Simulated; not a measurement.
## Ra2Ge in the antifluorite structure

The computed numbers are results of PBE, scalar-relativistic (no spin polarisation) in a plane-wave PAW code at 600 eV, 8×8×8 k-mesh, Gaussian smearing of 0.05 eV. The datasets are the program's generated set soft_2.

```cif
data_structure
_symmetry_space_group_name_H-M 'Fm-3m'
_symmetry_Int_Tables_number 225
_cell_length_a 8.2731
_cell_length_b 8.2731
_cell_length_c 8.2731
_cell_angle_alpha 90.000
_cell_angle_beta 90.000
_cell_angle_gamma 90.000
_cell_volume 566.25
loop_
_atom_site_label
_atom_site_type_symbol
_atom_site_symmetry_multiplicity
_atom_site_Wyckoff_symbol
_atom_site_fract_x
_atom_site_fract_y
_atom_site_fract_z
_atom_site_occupancy
Ra1 Ra 8 c 0.25000 0.75000 0.75000 1
Ge1 Ge 4 a 0.00000 0.00000 0.00000 1
```

This is a trial structure made by placing the elements on a prototype's sites, so it needn't be the stable form.

The cell above was scaled in volume, its shape and atoms being fixed by the lattice's symmetry. Energies are counted from the cell above.

Cell and atoms are those of this level's equilibrium.

```
V (Å³/atom)  ΔE (meV/atom)  P (GPa)
      44.59            8.8     1.14
      45.30              ?        ?
      46.24            1.1     0.38
      47.19            0.0     0.00
      48.13            1.0    -0.34
      49.08            3.9    -0.65
      50.49           11.5    -1.05
      51.91           22.4    -1.40
```

Problem. Fill in the withheld row.

Solution. ΔE (meV/atom): 4.5, P (GPa): 0.79.

Problem. What do the points give for the equilibrium volume, the bulk modulus and its pressure derivative (third-order Birch–Murnaghan)?

Solution. V0 = 47.19 Å³/atom, B0 = 17.9 GPa, B0′ = 4.1.

B0·V0 = 17.9 GPa × 47.19 Å³ = 5.28 eV/atom sets the scale: near the minimum ΔE ≈ ½ B0 V0 x², with x = V/V0 − 1, and a pressure of 0.18 GPa squeezes the volume by about 1 %. At the ends of the curve: x = −5.5 % predicts 8.0 meV/atom and the run gives 8.8; x = +10.0 % predicts 26.4 meV/atom and the run gives 22.4. The lopsidedness is anharmonic: atoms resist being pushed together more than being pulled apart.

For elements this heavy, spin–orbit coupling would shift levels and gaps; it isn't included here. The run is a metal.

Time and hardware: 8 of the runs behind this (PBE single point; inputs of 3 atoms) needed 6 to 38 s of wall time each (median 7.3 s), on 2 threads of AMD EPYC 7R43 (Zen 3). Launch command: `dft run input.yaml --threads 2 --pin off --max-ram 3072MiB --backend cpu --events-out ev --progress --plain --runs-dir out`. The hosts were shared, so the times are rough. The program was a development build.
